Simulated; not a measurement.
According to the unnamed program at the PBE level (PAW), K2Se in the anti-fluorite structure (Fm-3m) relaxes to a = 7.746 Å. K has 4 nearest neighbours from 3.35 Å (tetrahedral); Se has 8 nearest neighbours from 3.35 Å (cubic). Against the elements it lies at -1.11 eV/atom, with no fitted shifts.

The Kohn–Sham gap is 2.09 eV (indirect). The valence maximum lies at X and the conduction minimum at Γ. Electrons at the band edge weigh 0.32 mₑ (isotropic).

An equation-of-state fit gives a bulk modulus of 15.9 GPa.

The workflow started from an entry of the Crystallography Open Database (COD). Its standing as an ambient phase is unchecked. The cell was relaxed with PBE under the symmetry of its start; whether a distortion lowers the energy is not shown. The references are the lowest solids computed at this level, not always the standard phases. Spin–orbit coupling is left out wherever it is not named.

Potentials: the later of the program's two PAW sets.
